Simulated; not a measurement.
## MgCl2O8: ¹⁷O NMR of the central transition

Cell: a structure deposited in the COD, its atoms then relaxed with PBE in this cell.

Space group P2_1/c (No. 14); a = 4.8571, b = 8.4172, c = 7.8730 Å, β = 118.77°.

```
site  Wyckoff  site symmetry       x       y       z
  Mg       2a             -1  0.0000  0.0000  0.0000
  Cl       4e              1  0.3088  0.3310  0.2478
  O7       4e              1  0.2793  0.1594  0.2135
 O11       4e              1  0.0543  0.3810  0.2862
 O15       4e              1  0.6095  0.3559  0.4267
 O19       4e              1  0.2967  0.4144  0.0870
```

One atom of each set is listed.

Method: Kohn–Sham DFT, PBE, plane waves and PAW, scalar-relativistic, 420 eV cutoff, Γ-centred 6×3×4 k-points, Fermi–Dirac smearing 0.02 eV.

¹⁷O has I = 5/2 and Q = -25.58 mb (Pyykkö 2018); at 18.8 T its Larmor frequency is ν₀ = 108.6 MHz. Only the quadrupole interaction is simulated: positions count from each site's isotropic chemical shift, and J coupling is left out, as are shift anisotropy and dipolar coupling, which fast spinning averages.

(1) Give C_Q, η, the quadrupolar product P_Q = |C_Q|(1 + η²/3)^½, the second-order isotropic shift and the breadth of the pattern (fast magic-angle spinning) for each O site.

Results:

(1) 

```json
{"site": "O7", "first shell": "1 Cl at 1.46 Å, 1 Mg at 2.07 Å, angle 139°", "C_Q (MHz)": "-12.3", "η": "0.08", "P_Q (MHz)": "12.3", "δ_QIS (ppm)": "-77.3", "breadth (kHz)": "18.4"}
{"site": "O11", "first shell": "1 Cl at 1.47 Å, 1 Mg at 2.08 Å, angle 139°", "C_Q (MHz)": "-12.3", "η": "0.09", "P_Q (MHz)": "12.3", "δ_QIS (ppm)": "-77.5", "breadth (kHz)": "18.5"}
{"site": "O15", "first shell": "1 Cl at 1.48 Å, 1 Mg at 2.08 Å, angle 134°", "C_Q (MHz)": "-12.5", "η": "0.05", "P_Q (MHz)": "12.5", "δ_QIS (ppm)": "-79.0", "breadth (kHz)": "18.7"}
{"site": "O19", "first shell": "1 Cl at 1.42 Å", "C_Q (MHz)": "-11.4", "η": "0.03", "P_Q (MHz)": "11.4", "δ_QIS (ppm)": "-65.7", "breadth (kHz)": "15.4"}
```

δ_QIS = −(ν_Q²/30ν₀²)[I(I+1) − 3/4](1 + η²/3) × 10⁶ ppm with ν_Q = 3|C_Q|/[2I(2I−1)]; it falls as 1/B₀² in ppm, and the breadth as 1/B₀ in kHz.

The broadest static pattern spans 47 kHz. The table holds for spinning faster than that; slower spinning leaves sidebands.

At O7, O11 and O15 V_zz points along the shorter of its two bonds, to Cl (within 2°) in each case. At O19 V_zz points along its bond to Cl (within 1°).

The relaxation (7 steps) took 3.8 min of wall time (7.3 min of CPU time) and 1 GiB at its peak, on 2 threads of Intel Xeon Processor @ 2.50GHz (Skylake/Cascade Lake) (x86_64; 62 cores open to the job, memory cap 5.0 GiB, no GPU), a shared host with a load of 0.7 a core.
